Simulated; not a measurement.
Relaxation of a relaxed Ti cell, doubled along one cell vector, shaken by Gaussian noise of σ = 0.08 Å a coordinate; 2 atoms in the cell, which starts as P-1 (No. 2), aP2; a = b = 2.8195 Å, c = 4.6043 Å, α = β = 90.00°, γ = 109.47°. Computed with PBE (plane waves to 420 eV, PAW, scalar-relativistic). Γ-centred k-mesh 14×7×14 on the run's cell (coarser than for final values), Fermi–Dirac smearing 0.05 eV. This is the first round of the run.

The optimiser's lines from the output (shortened; P is positive under compression):

```
relax step   1: F+E_penalty+E_count = -4999.15309713 eV  Δ(F+E_penalty+E_count) = +0.000e0 eV  max|allowed force component| = 4.086e-1 eV/Å  Δτ_max = 0.0000 Å  P = +0.630 GPa  Ω = 34.509 Å³  (8 SCF iters, dr2 threshold 1.00e-7 eV, accepted)
relax step   2: F+E_penalty+E_count = -4999.24361745 eV  Δ(F+E_penalty+E_count) = -9.052e-2 eV  max|allowed force component| = 2.281e-1 eV/Å  Δτ_max = 0.1947 Å  P = +1.950 GPa  Ω = 34.196 Å³  (7 SCF iters, dr2 threshold 2.00e-7 eV, accepted)
relax step   3: F+E_penalty+E_count = -4999.29809791 eV  Δ(F+E_penalty+E_count) = -5.448e-2 eV  max|allowed force component| = 6.929e-2 eV/Å  Δτ_max = 0.0319 Å  P = +0.614 GPa  Ω = 34.597 Å³  (6 SCF iters, dr2 threshold 2.00e-7 eV, accepted)
relax step   4: F+E_penalty+E_count = -4999.33023152 eV  Δ(F+E_penalty+E_count) = -3.213e-2 eV  max|allowed force component| = 1.585e-1 eV/Å  Δτ_max = 0.0250 Å  P = +0.886 GPa  Ω = 34.514 Å³  (6 SCF iters, dr2 threshold 2.00e-7 eV, accepted)
relax step   5: F+E_penalty+E_count = -4999.34387155 eV  Δ(F+E_penalty+E_count) = -1.364e-2 eV  max|allowed force component| = 1.389e-2 eV/Å  Δτ_max = 0.0550 Å  P = -0.414 GPa  Ω = 34.901 Å³  (6 SCF iters, dr2 threshold 2.00e-7 eV, accepted)
relax step   6: F+E_penalty+E_count = -4999.34498536 eV  Δ(F+E_penalty+E_count) = -1.114e-3 eV  max|allowed force component| = 2.958e-3 eV/Å  Δτ_max = 0.0034 Å  P = +0.187 GPa  Ω = 34.716 Å³  (6 SCF iters, dr2 threshold 2.00e-7 eV, accepted)
relax step   7: F+E_penalty+E_count = -4999.34505028 eV  Δ(F+E_penalty+E_count) = -6.492e-5 eV  max|allowed force component| = 2.207e-4 eV/Å  Δτ_max = 0.0006 Å  P = +0.022 GPa  Ω = 34.767 Å³  (6 SCF iters, dr2 threshold 2.00e-7 eV, accepted)
relax step   8: F+E_penalty+E_count = -4999.34505260 eV  Δ(F+E_penalty+E_count) = -2.328e-6 eV  max|allowed force component| = 3.257e-5 eV/Å  Δτ_max = 0.0001 Å  P = +0.000 GPa  Ω = 34.774 Å³  (6 SCF iters, dr2 threshold 1.26e-8 eV, accepted)
relax step   9: F+E_penalty+E_count = -4999.34525048 eV  Δ(F+E_penalty+E_count) = -1.979e-4 eV  max|allowed force component| = 3.230e-5 eV/Å  Δτ_max = 0.0000 Å  P = +0.020 GPa  Ω = 34.774 Å³  stress off target by 7.73e-2 GPa  SCF on the basis re-selected at this cell (its energy is not comparable with the rows above)  (6 SCF iters)
relax step  10: F+E_penalty+E_count = -4999.34525536 eV  Δ(F+E_penalty+E_count) = -4.883e-6 eV  max|allowed force component| = 2.318e-4 eV/Å  Δτ_max = 0.0009 Å  P = +0.002 GPa  Ω = 34.779 Å³  (6 SCF iters, dr2 threshold 1.49e-8 eV, accepted)
relax step  11: F+E_penalty+E_count = -4999.34525656 eV  Δ(F+E_penalty+E_count) = -1.198e-6 eV  max|allowed force component| = 2.361e-4 eV/Å  Δτ_max = 0.0000 Å  P = +0.002 GPa  Ω = 34.779 Å³  stress off target by 8.54e-3 GPa  SCF on the basis re-selected at this cell (its energy is not comparable with the rows above)  (8 SCF iters)
```

From the first to the last row the energy changes by -0.10 eV/atom and the volume by +0.8 %. The last row is marked as not comparable with the walk above it, whose basis was carried along; it does compare with step 1, since both stand on a basis selected at the nominal cutoff for their own cell.

Later rounds, restarted from the end of this one on a renewed k-mesh, logged 2 more steps and released under 0.01 eV/atom more. The final structure after all rounds: P6₃/mmc (No. 194), hP2, hcp (Mg type); a = b = 2.9386 Å, c = 4.6506 Å, α = β = 90.00°, γ = 120.00°. Between re-selections the logged energies stand on a plane-wave basis carried along with the cell. No spin polarisation in the result.

The run could not lose the symmetry of its start.
